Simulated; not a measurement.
Zr2F2N:
```yaml
crystal:
  lattice:
    - [3.29705, 0.00000, 0.00000]
    - [-1.64853, 2.85533, 0.00000]
    - [0.00000, 0.00000, 36.00000]
  atoms:
    - { symbol: F, position: [0.33333, 0.66667, 0.43086] }
    - { symbol: Zr, position: [0.66667, 0.33333, 0.46773] }
    - { symbol: N, position: [0.00000, 0.00000, 0.50000] }
    - { symbol: Zr, position: [0.33333, 0.66667, 0.53227] }
    - { symbol: F, position: [0.66667, 0.33333, 0.56914] }
```
Free-standing layer in the xy plane with vacuum along z and no interaction between images.

Relaxed with PBE.

Q: All from PBE (plane waves, PAW), unless another level is named. Give the highest zone-centre frequency.

A: 605 cm⁻¹.

Q: Next, the dynamical stability at Γ?

A: no clearly imaginary mode.

Space group P-3m1 (M2XT2 MXene (fcc sites)-type). The layer was typed in or built on a layer type; whether it exists free-standing was not checked. The cell was relaxed with PBE under the symmetry of its start. The workflow began spin-polarised and lost its moments. As this level gives no gap, phonon frequencies hold no LO–TO term and depend on the k-mesh and smearing (Fermi–Dirac, 0.1 eV here).

Potentials: the later of the program's two PAW sets.
